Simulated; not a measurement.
Relaxed candidate structures of In:

A. P2₁2₁2 (No. 18), oP8; a = 5.160 Å, b = 5.182 Å, c = 8.810 Å, α = 90.00°, β = 90.00°, γ = 90.00°; close to P4₂2₁2 at 0.1 Å; In 4c (0.174, 0.744, 0.091); In 4c (0.244, 0.324, 0.591)

B. R-3m, hexagonal axes (No. 166), hR1, AFLOW prototype A_hR1_166_a (A_i); a = b = 4.7842 Å, c = 4.1943 Å, α = β = 90.00°, γ = 120.00°; In 3a (0.000, 0.000, 0.000)

C. Pm-3n (No. 223), cP8; a = b = c = 6.005 Å, α = β = γ = 90.00°; In 6c (0.000, 0.500, 0.250); In 2a (0.000, 0.000, 0.000)

Q: Order them by energy per atom (lowest first) at the level r2SCAN (plane waves to 500 eV, PAW, scalar-relativistic).

A: A (reference), B (+0.03 eV/atom), C (+0.05 eV/atom)

1 run with a doubtful electronic state, a coarser numerical grid, an end not at rest or a source that can't be used is left out. Each run could gain symmetry but not lose that of its start, so entries can be saddle points. All of these are generated cells (placed on structure types, drawn at random, substituted or restacked) that were not matched to a known phase here. The real structure of this composition may not be among these. Energies are at zero temperature and pressure, without zero-point motion. The runs use different k-meshes, so differences are rounded accordingly. No spin polarisation in the result.
